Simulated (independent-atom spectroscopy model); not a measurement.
Model calculation of the refractive index n = 1 − δ + i β from Henke atomic scattering factors, independent atoms; the tables cover 30 eV to 30 keV.

The intended calculation: Na₆S₂ClO₈F, density 2.563 g/cm³, photon energy 2984.3 eV.

Question: This was typed. What does the program do?

```yaml
formula: Na6S2ClO8F
density: 0.2563   # g/cm3
photon_energy: 2984.3   # eV
```

Answer: It runs and returns δ = 5.857e-06, β = 5.414e-07. The density was typed ten times too small, and δ and β scale with it. The sound input gives δ = 5.857e-05 and β = 5.414e-06.
